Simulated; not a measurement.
An input:

Input:
```yaml
crystal:
  lattice:
    - [4.668060126, 0.0, 0.0]
    - [-2.334030063, 4.0426586555, 0.0]
    - [0.0, 0.0, 7.5485075199]
  atoms:
    - { symbol: K, position: [0.3333333333, 0.6666666667, 0.25] }
    - { symbol: K, position: [0.6666666667, 0.3333333333, 0.75] }
kpoints:
  mp_grid: { grid: [10, 10, 6] }
basis: { xc_grid: 2 }
hamiltonian:
  xc: pbesol
  pseudopotentials: { kind: paw }
scf:
  occupations: { method: gaussian, width: 0.1 }
relax:
  f_tol: 0.01
  max_steps: 60
  cell: { stress_tol: 0.004 }
output: { eigenvalues: true }
```

Problem. How many symmetry operations and irreducible k-points will the run report?

Solution. 24 operations, 56 of 600 k-points.

Problem. With a cutoff of 420 eV, how many plane waves at Γ?

Solution. 2803.

It took very roughly 25 core-seconds on shared server cores.

Space group P6_3/mmc (hcp (Mg type)). The workflow started from a Materials Project entry (that database holds measured and hypothetical structures alike); the Crystallography Open Database copy checked does not list it. It is not the phase usual at ambient conditions (space group No. 229). The cell was relaxed with PBEsol under the symmetry of its start; whether a distortion lowers the energy is not shown.

Potentials: the later of the program's two PAW sets.

The program is a plane-wave DFT code.
